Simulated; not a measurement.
Two-dimensional WAs4Si2, first-principles data

WAs₄Si₂:
```xyz
7
Lattice="3.6234 0.0000 0.0000 -1.8117 3.1380 0.0000 0.0000 0.0000 46.0000" Properties=species:S:1:pos:R:3 pbc="T T F"
As     0.0000     2.0920    18.0408
Si     1.8117     1.0460    19.1519
As     1.8117     1.0460    21.5088
W      0.0000     0.0000    23.0000
As     1.8117     1.0460    24.4912
Si     1.8117     1.0460    26.8481
As     0.0000     2.0920    27.9592
```
The layer is periodic in x and y and isolated along z.

Method: PBE (plane waves, PAW). Lattice and atoms are relaxed at this level; other levels are named.

Structure:

```json
{
  "In-plane lattice": "a = 3.623 Å",
  "distance_between_the_outermost_nuclei": "9.92 Å"
}
```

Electronic structure:

```json
{
 "band_gap": "0.49 eV (direct)",
 "valence_band_maximum": "at K",
 "conduction_band_minimum": "at K",
 "Ionisation potential (Kohn–Sham)": "4.64 eV",
 "Electron affinity (Kohn–Sham)": "4.16 eV",
 "Electron effective mass, in the valley at K": "0.27 mₑ",
 "Hole effective mass, in the valley at K": "0.28 mₑ",
 "Electron effective mass with spin–orbit coupling, in the valley at K": "0.10 mₑ",
 "Hole effective mass with spin–orbit coupling, in the valley at K": "0.10 mₑ",
 "Gap with spin–orbit coupling": "0.20 eV"
}
```

Space group P-6m2 (MA2Z4 (prismatic core, outer Z over the empty site)-type). The layer was typed in or built on a layer type; whether it exists free-standing was not checked. Symmetry was held in the PBE relaxation; whether a distortion lowers the energy is not shown. No spin polarisation was allowed. Scalar-relativistic: spin–orbit coupling is off unless named, which matters more the heavier the elements.

Potentials: the later of the program's two PAW sets.
